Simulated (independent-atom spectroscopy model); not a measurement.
# Data sheet for CsAuI₄O₁₂ from an independent-atom model

Density 5 g/cm³ (from a DFT-relaxed cell); formula mass 1030 g/mol; mass fractions Cs 12.9 %, Au 19.2 %, I 49.3 %, O 18.6 %.

**X-ray fluorescence.** Simulated primary fluorescence of a thick homogeneous sample (Sherman equation, xraylib cascade cross sections); no secondary enhancement or detector response. Only a fixed set of main lines is modelled (Kα, Kβ; from Sc Lℓ, Lη, Lα, Lβ1-4,6,15, Lγ1-3; from Gd Mα and Mβ, which are rough), and Siegbahn partners within 80 eV are merged at their weighted mean. Lines under 1 keV or 0.3 % are left out.

Conditions: 15 keV photons, incidence 45°, take-off 45° from the surface.

```
energy (keV)  assignment  relative intensity  depth (μm)
       2.121    Au Mα1,2                 2.1        0.96
       2.203       Au Mβ                 1.4         1.1
       3.936     I Lα1,2                 8.3         2.6
       4.221       I Lβ1                 5.5         3.0
       4.285    Cs Lα1,2                 3.3         3.1
       4.292     I Lβ3,4                 3.5         3.1
       4.507    I Lβ2,15                 1.5         3.4
       4.620      Cs Lβ1                 1.4         2.2
       4.690    Cs Lβ3,4                0.78         2.3
       4.803       I Lγ1                0.64         2.4
       4.935   Cs Lβ2,15                0.35         2.1
       5.065     I Lγ2,3                0.50         2.1
       8.494       Au Lℓ                 4.4         5.4
       9.628      Au Lα2                11.2         6.8
       9.713      Au Lα1               100.0         6.9
      10.309       Au Lη                 1.8         7.7
      11.160      Au Lβ6                 1.7         8.7
      11.205      Au Lβ4                 6.3         8.8
      11.443      Au Lβ1                80.8         9.1
      11.583   Au Lβ2,15                27.7         9.3
      11.610      Au Lβ3                 7.6         9.3
      13.382      Au Lγ1                17.6          10
      13.709      Au Lγ2                 1.9          10
      13.807      Au Lγ3                 2.2         9.8
```

The depth is the 1/e sampling depth of each line in this geometry.

**Electron-excited X-ray lines.** Line intensities are computed for a thin foil, without absorption or detector efficiency. Only a fixed set of main lines is modelled (Kα, Kβ; from Sc Lℓ, Lη, Lα, Lβ1-4,6,15, Lγ1-3; from Gd Mα and Mβ, which are rough), and Siegbahn partners within 80 eV are merged at their weighted mean. Lines under 0.5 % are left out.

Conditions: 200 keV beam, spectrum up to 20 keV.

Peaks as energy (keV) (assignment, relative intensity): 0.525 (O Kα1,2, 100.0), 2.121 (Au Mα1,2, 25.2), 2.203 (Au Mβ, 13.5), 3.485 (I Lℓ, 2.3), 3.780 (I Lη, 0.76), 3.795 (Cs Lℓ, 0.58), 3.936 (I Lα1,2, 59.5), 4.221 (I Lβ1, 26.8), 4.285 (Cs Lα1,2, 15.0), 4.292 (I Lβ3,4, 11.0), 4.508 (I Lβ2,15, 8.3), 4.620 (Cs Lβ1, 6.7), 4.690 (Cs Lβ3,4, 2.7), 4.803 (I Lγ1, 3.8), 4.935 (Cs Lβ2,15, 2.3), 5.065 (I Lγ2,3, 2.4), 5.281 (Cs Lγ1, 1.0), 5.549 (Cs Lγ2,3, 0.60), 8.494 (Au Lℓ, 0.84), 9.628 (Au Lα2, 1.7), 9.713 (Au Lα1, 15.0), 11.205 (Au Lβ4, 0.76), 11.443 (Au Lβ1, 5.9), 11.583 (Au Lβ2,15, 3.1), 11.610 (Au Lβ3, 0.88), 13.382 (Au Lγ1, 1.2).

**Photoelectron survey.** Simulated survey. Each area is atoms × Dirac-Hartree-Slater cross section × dipole angular factor (unpolarised light) × TPP-2M mean free path, with flat transmission and tabulated elemental binding energies, so there are no chemical shifts. The TPP-2M gap parameter is set to 0, which shortens the paths if the solid is an insulator. At this photon energy non-dipole terms are ignored and TPP-2M is extrapolated. Listed are full shells bound by more than 14 eV, with kinetic energy above 150 eV and area above 1 % of the strongest (a doublet is listed only if both partners pass the cuts on binding and kinetic energy, and then whole if its stronger partner passes 1 %); Auger lines and the 2s levels of N, O and F are left out, and shallow levels are bands in real solids.

Conditions: photon energy 5414.7 eV, 90° between source and analyser.

Peaks as binding energy (eV) (assignment, relative intensity): 48.9 (I 4d5/2, 3.9), 50.6 (I 4d3/2, 2.9), 57.2 (Au 5p3/2, 2.3), 74.2 (Au 5p1/2, 1.3), 77.5 (Cs 4d5/2, 1.3), 79.8 (Cs 4d3/2, 0.98), 83.9 (Au 4f7/2, 1.9), 87.6 (Au 4f5/2, 1.5), 107.2 (Au 5s, 1.2), 123.0 (I 4p, 18.3), 161.3 (Cs 4p3/2, 3.5), 172.4 (Cs 4p1/2, 1.9), 186.0 (I 4s, 8.0), 232.3 (Cs 4s, 2.3), 335.1 (Au 4d5/2, 11.3), 353.2 (Au 4d3/2, 8.6), 532.0 (O 1s, 17.7), 546.3 (Au 4p3/2, 12.4), 619.3 (I 3d5/2, 23.3), 630.8 (I 3d3/2, 16.8), 642.7 (Au 4p1/2, 6.4), 726.6 (Cs 3d5/2, 7.3), 740.5 (Cs 3d3/2, 5.3), 762.1 (Au 4s, 5.3), 875.0 (I 3p3/2, 54.6), 931.0 (I 3p1/2, 29.7), 1003.0 (Cs 3p3/2, 15.4), 1071.0 (Cs 3p1/2, 8.3), 1072.0 (I 3s, 31.1), 1211.0 (Cs 3s, 8.3), 2206.0 (Au 3d5/2, 42.9), 2291.0 (Au 3d3/2, 31.3), 2743.0 (Au 3p3/2, 31.3), 3148.0 (Au 3p1/2, 13.4), 3425.0 (Au 3s, 8.9), 4557.0 (I 2p3/2, 100.0), 4852.0 (I 2p1/2, 40.2), 5188.0 (I 2s, 14.9).

**Photon attenuation.** Mixture-rule values, computed from tabulated elemental coefficients (Elam et al. 2002): photoabsorption, coherent and incoherent scattering.

```
hν (keV)  μ/ρ (cm²/g)  half-value layer (mm)  photo (%)  coherent (%)  incoherent (%)
   8.048        223.8                0.00619       98.5           1.5             0.0
      10        127.0                 0.0109       97.8           2.1             0.1
    22.9        21.95                 0.0632       94.7           4.8             0.5
   59.54        5.820                  0.238       93.6           4.4             2.0
      80        2.675                  0.518       89.7           5.9             4.4
     100        2.248                  0.617       90.1           4.8             5.1
     200       0.4310                   3.22       69.5           7.2            23.3
     295       0.2085                   6.65       49.9           7.2            42.9
     319       0.1846                   7.51       45.8           7.0            47.2
   661.7      0.08277                   16.7       16.8           3.9            79.4
```
